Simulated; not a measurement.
# Notes on a calculation: Ac3Ag (antiAuCu3 structure)

Computed with an electronic-structure code (plane waves, PAW, 600 eV cutoff): PBEsol, scalar-relativistic, no spin polarisation, 6×6×6 k-mesh, Gaussian smearing of 0.05 eV; PAW files: the program's generated set soft_2.

The structure was built from a prototype; whether the compound forms in it isn't claimed.

The first cell:

```xyz
4
Lattice="5.3647 0.0000 0.0000 0.0000 5.3647 0.0000 0.0000 0.0000 5.3647" Properties=species:S:1:pos:R:3 pbc="T T T"
Ac    0.0000    2.6824    2.6824
Ac    2.6824    2.6824    0.0000
Ac    2.6824    0.0000    2.6824
Ag    0.0000    0.0000    0.0000
```

The first steps of the search for zero pressure:

```csv
run,level,k-mesh,kind,V (Å³/atom),P (GPa),gap on the mesh (eV)
1,PBEsol,6×6×6,fixed cell,38.60,-2.8,metal
2,PBEsol,6×6×6,fixed cell,37.88,-2.4,metal
```

(1) At which volume does PBEsol reach zero pressure?

Answer:

(1) 35.07 Å³/atom, about 9.2 % under the start.

The steps that followed:

```csv
run,level,k-mesh,kind,V (Å³/atom),P (GPa),E − E(final) (meV/atom),gap on the mesh (eV)
3,PBEsol,6×6×6,fixed cell,35.99,-0.9,2.5,metal
4,PBEsol,6×6×6,fixed cell,35.07,0.0,0.0,metal
```

Cell and atoms are those of this level's equilibrium.

The final structure (symmetry read at 0.01 Å). It takes space group Pm-3m (No. 221, cubic). The conventional cell has a = 5.196 Å, b = 5.196 Å, c = 5.196 Å, α = 90.00°, β = 90.00°, γ = 90.00°. Ac (site symmetry 4/mmm) has 8 Ac at 3.67 Å and 4 Ag at 3.67 Å as nearest neighbours. Around Ag (site symmetry m-3m) lie 12 Ac at 3.67 Å. (Neighbours are counted to 15 % beyond the shortest distance.)

| atom | site | symmetry | x | y | z |
| --- | --- | --- | --- | --- | --- |
| Ac | 3c | 4/mm.m | 0.0000 | 0.5000 | 0.5000 |
| Ag | 1a | m-3m | 0.0000 | 0.0000 | 0.0000 |

- At the final geometry the gap, band path included, is zero (metallic).
- The equation of state gives B0 = 37 GPa and B0′ = 3.9.
- Against the elements' standard states, run alike and uncorrected, the formation energy is 0.09 eV/atom, so this structure is unstable against them at this level.
- The runs in the table took roughly 1.7 core-minutes.

No spin–orbit coupling, a notable omission for heavy elements.
